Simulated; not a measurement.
**YMg5: energy from the work of forces and stress**

```yaml
crystal:
  lattice:
    - [5.95247, -1.83890, 0.00000]
    - [5.95247, 1.83890, 0.00000]
    - [-2.15831, 0.00000, 6.69412]
  atoms:
    - { symbol: Y, position: [0.50000, 0.50000, 0.50000] }
    - { symbol: Mg, position: [0.17599, 0.17599, 0.32896] }
    - { symbol: Mg, position: [0.82746, 0.82746, 0.15387] }
    - { symbol: Mg, position: [0.50000, 0.50000, 0.00000] }
    - { symbol: Mg, position: [0.17254, 0.17254, 0.84613] }
    - { symbol: Mg, position: [0.82401, 0.82401, 0.67104] }
```

All numbers below come from DFT PBEsol, scalar-relativistic, plane waves, PAW.

Settings: cutoff 420 eV, Γ-centred mesh 10×10×6 on the computed 6-atom cell, Gaussian smearing of 0.10 eV; no spin polarisation.

At the start the stress (GPa, compression positive, xx yy zz yz xz xy) is -0.47 -0.38 -0.66 0.00 0.10 0.00 and the forces (eV/Å) are Y1 (0.00, 0.00, 0.00); Mg2 (-0.03, 0.00, 0.01); Mg3 (0.04, 0.00, 0.07); Mg4 (0.00, 0.00, 0.00); Mg5 (-0.04, 0.00, -0.07); Mg6 (0.03, 0.00, -0.01). Each variant moves atoms by u and then strains the cell by ε, so an atom ends at (r + u)(1 + ε); shears are tensor components, each standing twice in ε. The starting volume is 146.55 Å³.

Variant 1: strain (xx yy zz yz xz xy, %) 4.11 5.71 4.31 0.00 0.77 0.00, moves (Å) Mg2 (-0.198, 0.000, -0.024); Mg3 (0.057, 0.000, -0.157); Mg5 (-0.057, 0.000, 0.157); Mg6 (0.198, 0.000, 0.024). There the stress is -3.52 -3.88 -4.40 0.00 -0.57 0.00 GPa and the forces (eV/Å) are Y1 (0.00, 0.00, 0.00); Mg2 (0.43, 0.00, 0.05); Mg3 (0.02, 0.00, 0.58); Mg4 (0.00, 0.00, 0.00); Mg5 (-0.02, 0.00, -0.58); Mg6 (-0.43, 0.00, -0.05).

Variant 2: no strain, moves (Å) Mg2 (0.225, 0.000, 0.000). There the stress is -0.38 -0.30 -0.40 0.00 0.04 0.00 GPa and the forces (eV/Å) are Y1 (0.30, 0.00, -0.09); Mg2 (-0.70, 0.00, 0.08); Mg3 (0.30, 0.00, -0.10); Mg4 (0.07, 0.00, 0.08); Mg5 (-0.05, 0.00, -0.07); Mg6 (0.08, 0.00, 0.11).

Variant 3: strain (xx yy zz yz xz xy, %) -4.54 -2.99 -4.44 0.00 0.39 0.00, moves (Å) Mg2 (-0.004, 0.000, 0.078); Mg3 (-0.020, 0.000, -0.065); Mg5 (0.020, 0.000, 0.065); Mg6 (0.004, 0.000, -0.078). There the stress is 5.60 5.47 5.16 0.00 -0.26 0.00 GPa and the forces (eV/Å) are Y1 (0.00, 0.00, 0.00); Mg2 (0.01, 0.00, -0.39); Mg3 (0.17, 0.00, 0.47); Mg4 (0.00, 0.00, 0.00); Mg5 (-0.17, 0.00, -0.47); Mg6 (-0.01, 0.00, 0.39).

Variant 4: strain (xx yy zz yz xz xy, %) -2.97 -1.06 -1.61 0.00 2.00 0.00, moves (Å) Mg2 (0.081, 0.000, -0.021); Mg3 (-0.008, 0.000, 0.061); Mg5 (0.008, 0.000, -0.061); Mg6 (-0.081, 0.000, 0.021). There the stress is 2.69 2.11 1.33 0.00 -1.54 0.00 GPa and the forces (eV/Å) are Y1 (0.00, 0.00, 0.00); Mg2 (-0.38, 0.00, 0.11); Mg3 (0.15, 0.00, -0.25); Mg4 (0.00, 0.00, 0.00); Mg5 (-0.15, 0.00, 0.25); Mg6 (0.38, 0.00, -0.11).

Question: Estimate each change of free energy from forces and stresses by the trapezoid rule along the path (r + tu)(1 + tε), t from 0 to 1, and compare with the computed change.

Answer: The derivative of the energy along the path is −F·u(1 + tε) for the atoms and −V σ(1 + tε)⁻¹ : ε for the cell, with F, σ and V taken at t (σ positive in compression; 1 eV/Å³ = 160.2 GPa). Averaging t = 0 and t = 1 gives, in meV per atom:
```json
{"variant": "1", "work on atoms": "31.1", "work on cell": "52.2", "sum": "83.3", "computed": "93.8"}
{"variant": "2", "work on atoms": "13.7", "work on cell": "0.0", "sum": "13.7", "computed": "13.7"}
{"variant": "3", "work on atoms": "11.1", "work on cell": "40.9", "sum": "52.0", "computed": "48.2"}
{"variant": "4", "work on atoms": "7.8", "work on cell": "11.4", "sum": "19.2", "computed": "18.1"}
```

The rule is exact for a quadratic energy surface and overshoots a term ct³ by c/2, so the difference between the last two columns measures the net anharmonic part along the path (terms of opposite sign can cancel, and the finite basis adds a little): 1 to 11 % here.

Run times: 5 timed runs behind this (PBEsol single point; inputs of 6 atoms) took 58 to 95 s of wall time each (median 74 s), on one thread (processor not recorded). The program was a development build.
